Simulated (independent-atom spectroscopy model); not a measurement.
**X-ray reflectivity of WS₂ / GaAs**

Model calculation of the specular X-ray reflectivity by Parratt recursion with Névot-Croce roughness and Henke factors; no beam divergence or background; θ is the grazing angle of incidence, not 2θ. Photon energy 17479.3 eV; layers from the top.

| layer | density (g/cm³) | thickness (nm) | roughness of its top (nm) |
| --- | --- | --- | --- |
| WS₂ | 6.92 | 4.84 | 0.42 |
| GaAs | 5.32 | substrate | 0.5 |

```
θ (°)  log₁₀ R
  0.1    -0.05
 0.15    -0.37
  0.2    -1.13
 0.25    -1.60
  0.3    -2.04
 0.35    -2.48
  0.4    -2.91
 0.45    -3.24
  0.5    -3.40
 0.55    -3.49
  0.6    -3.59
 0.65    -3.75
  0.7    -3.96
 0.75    -4.22
  0.8    -4.50
 0.85    -4.73
  0.9    -4.86
 0.95    -4.92
    1    -5.00
 1.05    -5.13
  1.1    -5.30
 1.15    -5.52
  1.2    -5.76
 1.25    -5.98
  1.3    -6.13
 1.35    -6.23
  1.4    -6.33
 1.45    -6.46
  1.5    -6.63
 1.55    -6.83
  1.6    -7.05
 1.65    -7.27
  1.7    -7.45
 1.75    -7.60
  1.8    -7.74
 1.85    -7.89
  1.9    -8.06
 1.95    -8.26
    2    -8.48
 2.05    -8.70
```

The reflectivity stays below one half from 0.15° on. Away from its ends the grid shows no minima deeper than 0.02 in log₁₀ R, and log₁₀ R is -8.7 at 2.05°.
